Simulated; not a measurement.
How far is this MgCdS2 from the hull?

Theory: DFT PBE, scalar-relativistic, plane waves, PAW. Settings: cutoff 420 eV, Γ-centred meshes spaced at most about 0.3 Å⁻¹ (2π included), Gaussian smearing. No spin polarisation.

Formation energies are uncorrected and refer to the elements' standard structures at the same level.

All energies are static (0 K, no zero-point motion). Weakly bound directions are ill-defined at this level, which has no dispersion term (MgCdS2 P-6m2). The reference form of S is held partly by dispersion forces, which this level lacks.

The competitors are the elements and 16 reference phases of this chemical system (from databases or known types, among them Cd2S, CdS, CdS2, Mg15Cd, Mg2Cd, Mg3Cd, Mg5Cd, Mg7Cd), relaxed at the same level; other known phases may be missing.

The candidate was reached from: random cell.

```
Mg Cd S
1.0
     4.23484    0.00000    0.00000
    -2.11742    3.66748    0.00000
     0.00000    0.00000    6.47887
Mg Cd S
1 1 2
Direct
  0.66667 0.33333 0.50000
  0.00000 0.00000 0.00000
  0.00000 0.00000 0.50000
  0.33333 0.66667 0.00000
```

**Question.** Is it stable, and against what?

**Answer.** Not stable. Its formation energy is -0.799 eV/atom. The lowest competing mixture at this composition is this:

```json
{"phase": "CdS", "space group": "P6_3mc (No. 186)", "source": "COD", "share of atoms": "0.5000", "ΔE_f (eV/atom)": "-0.660"}
{"phase": "MgS", "space group": "Fm-3m (No. 225)", "source": "textbook type", "share of atoms": "0.5000", "ΔE_f (eV/atom)": "-1.444"}
```

The mixture lies at -1.052 eV/atom, and the candidate lies 0.25 eV/atom above it. The candidate matches no cell in the subsets of the Crystallography Open Database and the Materials Project at hand. The margin is far too high for a likely synthesis.
